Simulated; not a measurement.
CuI:
```yaml
crystal:
  lattice:
    - [4.18701, 0.00000, 0.00000]
    - [-2.09351, 3.62606, 0.00000]
    - [0.00000, 0.00000, 6.89761]
  atoms:
    - { symbol: Cu, position: [0.66667, 0.33333, 0.87373] }
    - { symbol: Cu, position: [0.33333, 0.66667, 0.37373] }
    - { symbol: I, position: [0.66667, 0.33333, 0.50127] }
    - { symbol: I, position: [0.33333, 0.66667, 0.00127] }
```

Relaxed with PBEsol.

**Question.** Give the optical modes at the zone centre with their infrared activity from DFPT, the unnamed program at the PBEsol level (PAW).

**Answer.** Transverse frequencies, without the LO–TO term; a row sums one degenerate level.

| ω (cm⁻¹) | degeneracy | IR ((D/Å)²/amu) | activity |
|---|---|---|---|
| 37 | 2 | 0.00 | IR-inactive |
| 115 | 1 | 0.00 | IR-inactive |
| 147 | 2 | 1.86 | IR |
| 147 | 2 | 0.00 | IR-inactive |
| 148 | 1 | 1.05 | IR |
| 154 | 1 | 0.00 | IR-inactive |

**Question.** How high does the top mode go among those that the LO–TO term moves?

**Answer.** 156 cm⁻¹ for q along x, 156 cm⁻¹ for q along y, 158 cm⁻¹ for q along z.

Space group P6_3mc (wurtzite). The first step of the workflow began from a Materials Project structure, measured or hypothetical; the Crystallography Open Database files this formula in space group No. 186, but the cells were not matched. It is not the phase usual at ambient conditions (space group No. 216). Symmetry was held in the PBEsol relaxation; of distortions, only those at the zone centre were tested. The run is not spin-polarised. Spin–orbit coupling is left out wherever it is not named.

Potentials: the later of the program's two PAW sets.
